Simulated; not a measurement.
CoLi₅Nb₅O₁₈Ti (P3), relaxed with PBE (plane waves, PAW): a = b = 5.1696 Å, c = 13.9905 Å, α = β = 90.00°, γ = 120.00°.

```
Item                                                                               Result
-------------------------------  --------------------------------------------------------
gap (eV)                                                                             0.56
ΔH_f (eV/atom)                                                                      -2.46
electron conductivity mass (mₑ)                                                       7.2
spin order and moments (μB)      ferromagnetic; net 0.10 per atom; largest site about 2.5
```

Question: The same phase is relaxed and computed with r²SCAN in the same code. What are the cell and these values now?

Answer: a = b = 5.127 Å, c = 13.847 Å, α = β = 90.00°, γ = 120.00°.

- gap (eV): 1.54
- ΔH_f (eV/atom): -2.70
- electron conductivity mass (mₑ): 4.4
- spin order and moments (μB): ferromagnetic; net 0.10 per atom; largest site about 2.6

Spin orders computed, not proven ground states: CoLi5Nb5O18Ti, P3 (Pearson symbol hP30) with PBE ferromagnetic; CoLi5Nb5O18Ti, P3 (Pearson symbol hP30) with r²SCAN ferromagnetic. Typed or built starts, not in the databases checked: CoLi5Nb5O18Ti, P3 (Pearson symbol hP30). All cells were relaxed under the symmetry of their starts (and spin orders); stability against distortions was not tested throughout. No Hubbard U is applied. Scalar-relativistic: spin–orbit coupling is off unless named, which matters more the heavier the elements.

Potentials: the later of the program's two PAW sets.

The program is a plane-wave DFT code.

Formation energies count from the lowest solids of the elements computed at the same level, not from gases.
